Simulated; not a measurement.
# GdTiGe

Level of theory: DFT, r²SCAN, scalar-relativistic, collinear spin; plane waves to 500 eV with PAW datasets, 8×8×4 k-mesh, Gaussian smearing of 0.05 eV. The datasets are the program's generated set soft_2.

```
Gd Ti Ge
1.0
     4.04947    0.00000    0.00000
     0.00000    4.04947    0.00000
     0.00000    0.00000    7.84960
Gd Ti Ge
2 2 2
Direct
  0.50000 0.00000 0.64823
  0.00000 0.50000 0.35177
  0.00000 0.00000 0.00000
  0.50000 0.50000 0.00000
  0.50000 0.00000 0.23547
  0.00000 0.50000 0.76453
```

The chain of runs began from a cell as deposited in COD, expanded in volume.


The cell is relaxed to zero pressure at this level.

The cell has space group P4/nmm (read at 0.01 Å). In it the stress is -0.08, -0.08, 0.02, 0.00, 0.00, 0.00 GPa, so the shape isn't fully relaxed, and the largest force component 0.008 eV/Å. Each change below starts from this cell, without further relaxation. Stress is in GPa, positive in compression, in the order xx, yy, zz, yz, xz, xy; energies are counted from the cell above and are free energies with the smearing's entropy, which match forces and stress in a metal.

Task: What happens when atom 5 (Ge) is moved by 0.05 Å along x?

Result: The energy changes by 8.5 meV per cell, and the force on it along the shift is -0.341 eV/Å (−F/u = 6.82 eV/Å²). Stress: -0.06, -0.04, 0.05, 0.00, -0.16, 0.00.
```tsv
atom	Fx (eV/Å)	Fy	Fz
Gd1	0.008	0.000	0.001
Gd2	0.177	0.000	0.005
Ti3	0.143	0.000	-0.010
Ti4	0.018	0.000	0.002
Ge5	-0.341	0.000	-0.005
Ge6	-0.006	0.000	0.008
```

Task: What stress follows from an engineering strain of 3 % in xx, atoms carried along?

Result: -4.41, -2.22, -1.30, 0.00, 0.00, 0.00 GPa; the energy changes by 54.9 meV per cell.
```
atom  Fx (eV/Å)     Fy      Fz
 Gd1      0.000  0.000   0.084
 Gd2      0.000  0.000  -0.084
 Ti3      0.000  0.000   0.107
 Ti4      0.000  0.000  -0.107
 Ge5      0.000  0.000  -0.032
 Ge6      0.000  0.000   0.032
```
The change of the stress over the strain gives a clamped-atom stiffness of about 144 GPa for this component, a secant value that lies under the elastic constant in tension and over it in compression, by several per cent for each per cent of strain.
In a harmonic crystal the energy would rise by V(½Cε² − σ₀ε), with σ₀ the stress of the unstrained cell, = 54.1 meV, which matches.

Without a U the 4f levels of Gd lie too near the Fermi level, so their share of the states there, and what hangs on it, is overstated. No spin–orbit coupling, a notable omission for heavy elements. The run wasn't fully tested for a lower electronic state. Site moments are of spin, integrated over atomic spheres.

Timing: 3 timed runs behind this (inputs of 6 atoms) took 63 s to 4.3 min of wall time each, on 4 threads of AMD EPYC (Zen 3) or Intel Xeon Platinum 8488C (Sapphire Rapids). Launch command: `dft run input.yaml --threads 4 --pin off --max-ram 8192MiB --backend cpu --events-out ev --progress --plain --runs-dir out`. The hosts were shared, and the program was a development build.
